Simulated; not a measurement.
HfAs4Ge2:
```xyz
7
Lattice="3.8255 0.0000 0.0000 -1.9128 3.3130 0.0000 0.0000 0.0000 46.0000" Properties=species:S:1:pos:R:3 pbc="T T F"
As     0.0000     2.2087    18.0284
Ge     1.9128     1.1043    19.1110
As     1.9128     1.1043    21.4974
Hf     0.0000     0.0000    23.0000
As     0.0000     2.2087    24.5026
Ge     0.0000     2.2087    26.8890
As     1.9128     1.1043    27.9716
```
Free-standing layer in the xy plane with vacuum along z and no interaction between images.

Relaxed with r²SCAN+D4.

All from r²SCAN+D4 in a plane-wave PAW code, unless another level is named. Give the electronic character.

metallic.

And the gap with spin–orbit coupling?

none.

What about the work function?

4.62 eV.

Space group P-3m1 (MA2Z4 (octahedral core, outer Z over the far inner Z)-type). The layer was typed in or built on a layer type; whether it exists free-standing was not checked. Symmetry was held in the r²SCAN+D4 relaxation; its stability against distortions is not shown here. The run is not spin-polarised. Spin–orbit coupling is left out wherever it is not named.

Potentials: the later of the program's two PAW sets.
